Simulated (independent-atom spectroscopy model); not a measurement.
k-ratios are calculated against notional pure-element standards by Monte Carlo with 8000 tracks; absorption is included, secondary fluorescence is not, and H to Be give no line.

Q: At 15 keV and take-off angle 40° a compound of density 5.476 g/cm³ gives the k-ratios La Lα 0.281, I Lα 0.698. It holds only these elements. What is its simplest formula?

A: The composition follows by iterating the matrix correction: La₂I₅, with mass fractions La 30.5 %, I 69.5 %. The matrix corrections, mass fraction over k-ratio, are La 1.08, I 1.00; the escaping fractions of the generated X-rays are La 0.87, I 0.91.

Run: 0.59 s of CPU time on 1 thread of Intel(R) Xeon(R) Processor @ 2.60GHz (shared host), peak memory 0.87 GiB. The time includes the standards where they had not yet been cached.
